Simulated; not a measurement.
NbN (rock salt)

```
CELL_PARAMETERS angstrom
      0.00000     2.21063     2.21063
      2.21063     0.00000     2.21063
      2.21063     2.21063     0.00000
ATOMIC_POSITIONS crystal
  N  0.00000 0.00000 0.00000
  Nb 0.50000 0.50000 0.50000
```

All values below come from PBE (plane waves to 420 eV, PAW, scalar-relativistic). DFPT wavenumbers on a 18×18×18 k mesh, in cm⁻¹ and rounded to 5; i marks imaginary ones, q is in fractions of the reciprocal vectors of the cell shown, and the three acoustic modes at Γ are left out. NbN is run without spin polarisation. NbN was relaxed with its symmetry unable to fall. This is a high-temperature form of NbN.

Problem. Is the structure dynamically stable at Γ, L = (0.5, 0.0, 0.0), X = (0.5, 0.5, 0.0)?

Solution. Unstable at this level: the lowest mode is 305i cm⁻¹ at X = (0.5, 0.5, 0.0).

Problem. Predict the phonon wavenumbers at Γ, L = (0.5, 0.0, 0.0), X = (0.5, 0.5, 0.0).

Solution. 
| q | wavenumbers (cm⁻¹) |
|---|---|
| Γ | 375 (×3) |
| L = (0.5, 0.0, 0.0) | 120 (×2), 170, 495, 540 (×2) |
| X = (0.5, 0.5, 0.0) | 305i, 90i (×2), 435 (×2), 445 |
